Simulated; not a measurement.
Starting cell, Mg2Si (antifluorite type, space group Fm-3m):

```xyz
6
Lattice="0.0000 6.3648 6.3648 3.1824 3.1824 6.3648 3.1824 3.1824 0.0000" Properties=species:S:1:pos:R:3 pbc="T T T"
Si     0.0000     0.0000     0.0000
Si     3.1824     6.3648     9.5473
Mg     1.5912     7.9560     7.9560
Mg     1.5912     4.7736     4.7736
Mg     4.7736    11.1385    11.1385
Mg     4.7736     7.9560     7.9560
```

The atoms are displaced by Q × the pattern below (from a DFPT mode at X = (0.5, 0.5, 0.0), largest move 1; Q in Å), at fixed cell. (q is in reciprocal vectors of the primitive cell; the cell shown is doubled to hold the pattern.)

```tsv
atom	x	y	z
Mg3	0.000	0.000	-1.000
Mg4	0.000	0.000	1.000
Mg5	0.000	0.000	-1.000
Mg6	0.000	0.000	1.000
```

Atoms not listed stay in place.

The numbers are results of PBE (plane waves to 420 eV, PAW, scalar-relativistic), not measurements. k mesh 9×9×9 (Γ-centred), Fermi-Dirac smearing 0.05 eV. E stands for the smeared free energy. Mg2Si was relaxed with its symmetry unable to fall. ΔE is measured from the undisplaced structure.

```csv
Q (Å),ΔE (meV/cell)
-0.180,132.1
-0.150,withheld
-0.120,58.6
-0.090,33.0
-0.060,14.6
-0.030,3.7
0.000,0.0
0.030,3.7
0.060,14.6
0.090,33.0
0.120,58.6
0.150,withheld
0.180,132.1
```

**Question.** Fit an even polynomial form (powers 2, 4) to the given rows and predict ΔE at Q = -0.150.

**Answer.** Least squares on the 11 given rows: ΔE = (4066)·Q² + (345.5)·Q⁴, in meV/cell with Q in Å; root-mean-square residual 0.03 meV/cell. At -0.150 the fit gives 91.7 meV/cell; the calculation gives 91.7 meV/cell, the same to the digits shown. The quadratic term alone would give 91.5 meV/cell.

(A displaced cell: forces are minus the slopes of the energy, force constants its curvatures, and phonons follow from these.)
